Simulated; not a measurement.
MoN₄Si₂:
```xyz
7
Lattice="2.9095 0.0000 0.0000 -1.4547 2.5197 0.0000 0.0000 0.0000 40.0000" Properties=species:S:1:pos:R:3 pbc="T T F"
N      0.0000     1.6798    16.4980
Si     1.4547     0.8399    17.0061
N      1.4547     0.8399    18.7538
Mo     0.0000     0.0000    20.0000
N      1.4547     0.8399    21.2462
Si     1.4547     0.8399    22.9939
N      0.0000     1.6798    23.5020
```
Free-standing layer in the xy plane with vacuum along z and no interaction between images.

Relaxed with PBE.

Question: Tabulate the total density of states from DFT-PBE with PAW potentials.

Answer: States/eV per cell of 7 atoms, means over 0.25 eV bins, energy of the bin centre from the valence-band maximum.

| E (eV) | total |
|---|---|
| -7.90 | 0.70 |
| -7.65 | 0.78 |
| -7.40 | 0.90 |
| -7.15 | 4.21 |
| -6.90 | 1.87 |
| -6.65 | 1.13 |
| -6.40 | 2.41 |
| -6.15 | 3.14 |
| -5.90 | 5.65 |
| -5.65 | 4.15 |
| -5.40 | 3.76 |
| -5.15 | 4.78 |
| -4.90 | 6.06 |
| -4.65 | 3.76 |
| -4.40 | 2.46 |
| -4.15 | 2.24 |
| -3.90 | 2.09 |
| -3.65 | 3.15 |
| -3.40 | 3.28 |
| -3.15 | 5.51 |
| -2.90 | 5.28 |
| -2.65 | 3.39 |
| -2.40 | 4.13 |
| -2.15 | 6.32 |
| -1.90 | 1.50 |
| -1.65 | 0.00 |
| -1.40 | 0.38 |
| -1.15 | 3.28 |
| -0.90 | 2.13 |
| -0.65 | 1.13 |
| -0.40 | 0.68 |
| -0.15 | 0.35 |
| 0.10 | 0.04 |
| 0.35 | 0.00 |
| 0.60 | 0.00 |
| 0.85 | 0.00 |
| 1.10 | 0.00 |
| 1.35 | 0.00 |
| 1.60 | 0.00 |
| 1.85 | 0.28 |
| 2.10 | 0.44 |
| 2.35 | 0.75 |
| 2.60 | 4.90 |
| 2.85 | 5.98 |
| 3.10 | 3.69 |
| 3.35 | 3.29 |
| 3.60 | 3.19 |
| 3.85 | 2.83 |
| 4.10 | 1.95 |
| 4.35 | 2.39 |
| 4.60 | 4.53 |
| 4.85 | 5.35 |
| 5.10 | 3.99 |

Space group P-6m2 (MA2Z4 (prismatic core, outer Z over the empty site)-type). The layer was typed in or built on a layer type; whether it exists free-standing was not checked. Symmetry was held in the PBE relaxation; whether a distortion lowers the energy is not shown. The run is not spin-polarised. Spin–orbit coupling is left out wherever it is not named.

Potentials: the earlier of the program's two PAW sets.
